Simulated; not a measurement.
Phonons of a relaxed structure of TePb by density-functional perturbation theory (low response-accuracy setting, no LO–TO term) at Γ and zone-boundary points with q components 0 or ½ of the primitive reciprocal vectors. Method: PBE (plane waves to 420 eV, PAW, scalar-relativistic). Γ-centred k-mesh 10×10×10, Fermi–Dirac smearing 0.05 eV. The values are rounded to 5 cm⁻¹; in metals and narrow-gap cells they move by 10 % and more with mesh and smearing.

```
TePb
1.0
    0.00000     3.28454     3.28454
    3.28454     0.00000     3.28454
    3.28454     3.28454     0.00000
Te Pb
1 1
Direct
  0.00000   0.00000   0.00000
  0.50000   0.50000   0.50000
```

Space group Fm-3m (No. 225), rock salt type.

| q | wavenumbers (cm⁻¹; i marks imaginary) |
|---|---|
| Γ | 0 (×3), 25 (×3) |
| L (½, 0, 0) | 50 (×2), 85, 90 (×2), 100 |
| X (½, ½, 0) | 20 (×2), 30, 60 (×2), 70 |

No instability shows at these points (nothing beyond 15i cm⁻¹, the threshold used here). Other wavevectors were not sampled, so this does not prove stability.

No spin polarisation in the result.
